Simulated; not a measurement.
An input:

Input:
```yaml
crystal:
  lattice:
    - [3.033385075, 0.0, 0.0]
    - [-1.5166925375, 2.6269885344, 0.0]
    - [0.0, 0.0, 2.6997778793]
  atoms:
    - { symbol: B, position: [0.0, 0.0, 0.5] }
    - { symbol: Ir, position: [0.6666666667, 0.3333333333, 0.0] }
kpoints:
  mp_grid: { grid: [15, 15, 15] }
hamiltonian:
  xc: r2scan
  pseudopotentials: { kind: paw }
scf:
  occupations: { method: gaussian, width: 0.05 }
relax:
  f_tol: 0.01
  max_steps: 60
  cell: { stress_tol: 0.03 }
output: { eigenvalues: true }
```

Task: How many symmetry operations and irreducible k-points will the run report?

Result: 12 operations, 216 of 3375 k-points.

Task: With a cutoff of 500 eV, how many plane waves at Γ?

Result: 573.

It took very roughly 50 core-seconds on shared server cores.

Space group P-6m2. The first step of the workflow began from a Materials Project structure, measured or hypothetical; the Crystallography Open Database copy checked does not list it. Its standing as an ambient phase is unchecked. Symmetry was held in the r²SCAN relaxation; its stability against distortions is not shown here. The run is not spin-polarised. Scalar-relativistic: spin–orbit coupling is off unless named, which matters more the heavier the elements.

Potentials: the later of the program's two PAW sets.

The program is a plane-wave DFT code.
